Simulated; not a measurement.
AlN:
```yaml
crystal:
  lattice:
    - [5.29389, 0.00000, 0.00000]
    - [0.00000, 5.29389, 0.00000]
    - [0.00000, 0.00000, 3.10871]
  atoms:
    - { symbol: Al, position: [0.32286, 0.67714, 0.00000] }
    - { symbol: Al, position: [0.67714, 0.32286, 0.00000] }
    - { symbol: Al, position: [0.82286, 0.82286, 0.50000] }
    - { symbol: Al, position: [0.17714, 0.17714, 0.50000] }
    - { symbol: N, position: [0.31530, 0.31530, 0.00000] }
    - { symbol: N, position: [0.68470, 0.68470, 0.00000] }
    - { symbol: N, position: [0.18470, 0.81530, 0.50000] }
    - { symbol: N, position: [0.81530, 0.18470, 0.50000] }
```

Relaxed with PBEsol. Independent-particle spectrum: no excitons, no local fields, no scissors shift; 0.1 eV broadening; ε₁ of the summed bands alone.

Q: Tabulate the dielectric function from PBEsol (plane waves, PAW).

A: 

| E (eV) | ε₁ xx | ε₂ xx | ε₁ zz | ε₂ zz |
|---|---|---|---|---|
| 0.0 | 4.55 | 0.00 | 4.44 | 0.00 |
| 0.4 | 4.56 | 0.00 | 4.45 | 0.00 |
| 0.8 | 4.59 | 0.00 | 4.47 | 0.00 |
| 1.2 | 4.64 | 0.00 | 4.51 | 0.00 |
| 1.6 | 4.71 | 0.00 | 4.57 | 0.00 |
| 2.0 | 4.80 | 0.00 | 4.65 | 0.00 |
| 2.4 | 4.92 | 0.00 | 4.76 | 0.00 |
| 2.8 | 5.09 | 0.00 | 4.90 | 0.00 |
| 3.2 | 5.32 | 0.00 | 5.08 | 0.00 |
| 3.6 | 5.68 | 0.00 | 5.33 | 0.00 |
| 4.0 | 6.22 | 0.46 | 5.73 | 0.01 |
| 4.4 | 6.27 | 0.80 | 6.30 | 0.47 |
| 4.8 | 6.42 | 0.95 | 6.43 | 0.85 |
| 5.2 | 6.80 | 1.02 | 6.66 | 1.12 |
| 5.6 | 7.64 | 1.05 | 7.04 | 1.31 |
| 6.0 | 9.97 | 2.17 | 8.44 | 1.74 |
| 6.4 | 9.72 | 6.76 | 8.52 | 3.83 |
| 6.8 | 6.82 | 7.70 | 8.08 | 5.48 |
| 7.2 | 5.82 | 8.47 | 6.50 | 7.33 |
| 7.6 | 3.39 | 9.72 | 5.88 | 5.96 |
| 8.0 | 1.24 | 8.08 | 7.25 | 9.04 |
| 8.4 | -0.22 | 5.49 | 0.56 | 8.84 |
| 8.8 | 1.16 | 4.35 | 1.23 | 6.42 |
| 9.2 | 1.43 | 4.23 | 1.62 | 5.58 |
| 9.6 | 1.43 | 4.34 | 1.87 | 6.86 |
| 10.0 | 2.44 | 4.13 | 0.11 | 5.71 |
| 10.4 | 1.59 | 6.31 | -0.71 | 5.71 |
| 10.8 | 0.77 | 6.48 | -0.04 | 5.67 |
| 11.2 | -0.58 | 5.44 | -0.68 | 5.16 |
| 11.6 | -0.93 | 5.24 | -1.96 | 4.99 |
| 12.0 | -0.82 | 4.64 | -1.82 | 3.29 |

Q: From ε at 4.3 eV (xx: 6.24 + 0.74i), find n, k, the normal reflectivity and the absorption coefficient.

A: n = 2.50, k = 0.148, R = 19 %, α = 2kE/ħc = 65000 cm⁻¹.

With all bands, ε∞ without local fields is 4.65 (xx = yy), 4.54 (zz). DFPT, with local fields, gives 4.47 (xx = yy), 4.35 (zz).

Space group P4_2/mnm. The start of the workflow was typed in or built on a structure type; neither database checked (COD, Materials Project) lists it. It is not the phase usual at ambient conditions (space group No. 186, 216). The cell was relaxed with PBEsol under the symmetry of its start; whether a distortion lowers the energy is not shown.

Potentials: the earlier of the program's two PAW sets. The files were generated under PBE; for other functionals the program regenerates the frozen cores, and for LDA and PBEsol the local potential too.
